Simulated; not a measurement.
A slice through hypothetical GaSb (rock salt). The slice is one period of a {100} plane (indices of the conventional cell) through atoms, with edges u (3.99 Å) and v (3.99 Å, at 90° to u); positions are given as fractions (u, v).

Calculation: LDA (plane waves to 420 eV, PAW, scalar-relativistic). k mesh 14×14×14. Near the nuclei the fields are pseudised (PAW); where an atom keeps semicore shells as valence, they peak there. In this space group GaSb isn't among the measured cells at hand, so it is a hypothetical phase, unless it forms under other conditions; the measured ambient cells at hand have space group No. 216. GaSb was relaxed with its symmetry unable to fall. Spin-orbit coupling is left out, though Sb is heavy. The relaxation of GaSb began in Pnma and ended in this group.

```
|@@#+-::.         .::-+#@|
|%#*=-:...       ...:-=*#|
|*+=--:....     ....:--=+|
|=---::.............::---|
|:::::......:::......::::|
|::......:::::::::......:|
|.......::-------::......|
|  ....::--==+==--::.... |
|   ...:--=+***+=--:...  |
|    ..:-=+*###*+=-:..   |
|    .::-=*#%%%#*=-::.   |
|    .::-+*#%%%#*+-::.   |
|    .::-=*#%%%#*=-::.   |
|    ..:-=+*###*+=-:..   |
|   ...:--=+***+=--:...  |
|  ....::--==+==--::.... |
|.......::-------::......|
|::......:::::::::......:|
|:::::......:::......::::|
|=---::.............::---|
|*+=--:....     ....:--=+|
|%#*=-:...       ...:-=*#|
|@@#+-::.         .::-+#@|
|@@%*=::.         .::=*%@|
```
Scale: ten equal steps from -1.04 (start of ' ') to 1.72 (end of '@'), in the order ' .:-=+*#%@'. Values: log₁₀ of the valence density in e/Å³. The map has 24 points along u (one character each, u = 0 at the left) and 24 along v (v = 0 in the bottom row). The scale is logarithmic, as a density can span decades between atoms and voids.

### Question
Locate and name the atoms in the plane.

### Answer
Ga at (0.00, 0.00); Sb at (0.50, 0.50).
